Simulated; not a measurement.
PbS (rock salt)

```
CELL_PARAMETERS angstrom
      0.00000     5.90270     5.90270
      2.95135     0.00000     2.95135
      2.95135     2.95135     0.00000
ATOMIC_POSITIONS crystal
  Pb 0.25000 0.50000 0.50000
  Pb 0.75000 0.50000 0.50000
  S  0.00000 0.00000 0.00000
  S  0.50000 0.00000 0.00000
```

A phonon eigenvector at L = (0.5, 0.0, 0.0) is frozen into this cell: atom i moves by Q times the vector below, so Q is the largest atomic displacement, in Å. The cell is held. (q is in reciprocal vectors of the primitive cell; the cell shown is doubled to hold the pattern.)

```tsv
atom	x	y	z
Pb1	-0.577	0.577	0.577
Pb2	0.577	-0.577	-0.577
```

Atoms not listed stay in place.

The numbers are results of PBEsol (plane waves to 420 eV, PAW, scalar-relativistic), not measurements. k mesh 5×10×10 (Γ-centred), Fermi-Dirac smearing 0.05 eV. The energy includes the smearing's −TS. PbS was relaxed with its symmetry unable to fall. Spin-orbit coupling is left out, though Pb is heavy. The relaxation of PbS began in P3_121 and ended in this group. The zero of ΔE is the undisplaced structure.

| Q (Å) | ΔE (meV/cell) |
|---|---|
| -0.180 | 277.9 |
| -0.150 | 193.5 |
| -0.120 | 124.1 |
| -0.090 | 69.9 |
| -0.060 | withheld |
| -0.030 | 7.8 |
| 0.000 | 0.0 |
| 0.030 | 7.8 |
| 0.060 | withheld |
| 0.090 | 69.9 |
| 0.120 | 124.1 |
| 0.150 | 193.5 |
| 0.180 | 277.9 |

**Question.** Fit an even polynomial form (powers 2, 4) to the given rows and predict ΔE at Q = -0.060.

**Answer.** Least squares on the 11 given rows: ΔE = (8650)·Q² + (-2249)·Q⁴, in meV/cell with Q in Å; root-mean-square residual 0.01 meV/cell. At -0.060 the fit gives 31.1 meV/cell; the calculation gives 31.1 meV/cell, the same to the digits shown. The quadratic term alone would give 31.1 meV/cell.

(For displaced atoms, the force is minus the slope of the energy, and its curvature is a force constant, which sets phonon frequencies.)
